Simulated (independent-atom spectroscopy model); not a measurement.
**X-ray reflectivity of Ir / Si**

Model calculation of the specular X-ray reflectivity by Parratt recursion with Névot-Croce roughness and Henke factors; no beam divergence or background; θ is the grazing angle of incidence, not 2θ. Photon energy 8047.8 eV; layers from the top.

| layer | density (g/cm³) | thickness (nm) | roughness of its top (nm) |
| --- | --- | --- | --- |
| Ir | 22 | 30.6 | 0.59 |
| Si | 2.33 | substrate | 0.78 |

```
θ (°)  log₁₀ R
 0.08    -0.01
 0.11    -0.02
 0.14    -0.02
 0.17    -0.03
  0.2    -0.03
 0.23    -0.04
 0.26    -0.04
 0.29    -0.05
 0.32    -0.06
 0.35    -0.06
 0.38    -0.07
 0.41    -0.08
 0.44    -0.10
 0.47    -0.11
  0.5    -0.13
 0.53    -0.17
 0.56    -0.23
 0.59    -0.38
 0.62    -0.60
 0.65    -0.88
 0.68    -0.96
 0.71    -1.15
 0.74    -1.43
 0.77    -1.30
  0.8    -1.52
 0.83    -1.88
 0.86    -1.65
 0.89    -1.69
 0.92    -2.13
 0.95    -2.16
 0.98    -1.93
 1.01    -2.08
 1.04    -2.56
 1.07    -2.45
  1.1    -2.23
 1.13    -2.38
 1.16    -2.86
 1.19    -2.80
 1.22    -2.54
 1.25    -2.63
 1.28    -3.06
 1.31    -3.19
 1.34    -2.87
 1.37    -2.87
  1.4    -3.19
 1.43    -3.54
 1.46    -3.25
 1.49    -3.13
 1.52    -3.32
 1.55    -3.75
 1.58    -3.67
 1.61    -3.44
 1.64    -3.49
 1.67    -3.83
  1.7    -4.07
 1.73    -3.82
 1.76    -3.73
 1.79    -3.92
 1.82    -4.28
 1.85    -4.24
```

The reflectivity stays below one half from 0.59° on. Away from its ends the grid shows 10 minima deeper than 0.02 in log₁₀ R, and log₁₀ R is -4.2 at 1.85°.
